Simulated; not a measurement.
NbRu:
```cif
data_NbRu
_chemical_formula_sum 'Nb1 Ru1'
_space_group_name_H-M_alt 'P 1'
_space_group_IT_number 1
_cell_length_a 3.05795
_cell_length_b 3.05795
_cell_length_c 3.41789
_cell_angle_alpha 90.000
_cell_angle_beta 90.000
_cell_angle_gamma 90.000
loop_
_space_group_symop_operation_xyz
  'x, y, z'
loop_
_atom_site_label
_atom_site_type_symbol
_atom_site_fract_x
_atom_site_fract_y
_atom_site_fract_z
_atom_site_occupancy
Nb1 Nb 0.00000 0.00000 0.00000 1
Ru1 Ru 0.50000 0.50000 0.50000 1
```

Relaxed with PBE.

Task: Decompose the optical modes at the zone centre into irreducible representations, and say which are infrared and Raman allowed.

Result: Point group 4/mmm: Γ_opt = A2u + Eu. Infrared: A2u, Eu. Raman: none.

Task: Assign frequencies (DFPT, DFT-PBE with PAW potentials).

Result: A2u 129, Eu 148 cm⁻¹.

Space group P4/mmm (L1₀ or tetragonal B2). The first step of the workflow began from a Materials Project structure, measured or hypothetical; the Crystallography Open Database files this formula in space group No. 123, but the cells were not matched. Whether it is the stable phase at ambient conditions was not checked. The PBE relaxation kept the symmetry of its start; of distortions, only those at the zone centre were tested. The run is not spin-polarised. As this level gives no gap, phonon frequencies hold no LO–TO term and depend on the k-mesh and smearing (Fermi–Dirac, 0.1 eV here).

Potentials: the later of the program's two PAW sets.
